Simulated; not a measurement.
LiCl (rock salt, Fm-3m) under volume change, plane-wave PAW LDA, scaled uniformly.

```tsv
V (Å³/atom)	E − E(relaxed) (meV/atom)	P (GPa)	gap on the k-mesh (eV)
13.916	18.6	4.73	6.57
14.374	…	…	…
14.833	1.8	1.32	6.51
15.292	0.0	-0.01	6.49
15.751	1.7	-1.14	6.40
16.209	…	…	…
16.668	13.6	-2.92	6.06
```

Problem. Some entries are withheld; supply them.

Solution. 
- 16.209, E − E(relaxed) (meV/atom): 6.4
- 16.209, P (GPa): -2.10
- 16.209, gap on the k-mesh (eV): 6.22
- 14.374, E − E(relaxed) (meV/atom): 7.8
- 14.374, P (GPa): 2.89
- 14.374, gap on the k-mesh (eV): 6.54

Problem. What does a third-order Birch–Murnaghan fit give for V₀, B₀ and B′?

Solution. V₀ = 15.29 Å³/atom, B₀ = 40.8 GPa, B′ = 4.4.

Problem. How does the gap respond to pressure near equilibrium?

Solution. Not with one slope. Under compression it rises only slightly, from 6.49 to 6.51 eV at 1.32 GPa. Under expansion it falls much faster, to 6.40 eV at -1.14 GPa and 6.22 eV at -2.10 GPa. Such a kink suggests that a band edge moves to another k-point near the equilibrium volume, so a single pressure coefficient fitted across it would mislead (all for the gap sampled on this mesh).

The LDA relaxation kept the symmetry of its start.

Potentials: the earlier of the program's two PAW sets. The files were generated under PBE; for other functionals the program regenerates the frozen cores, and for LDA and PBEsol the local potential too.
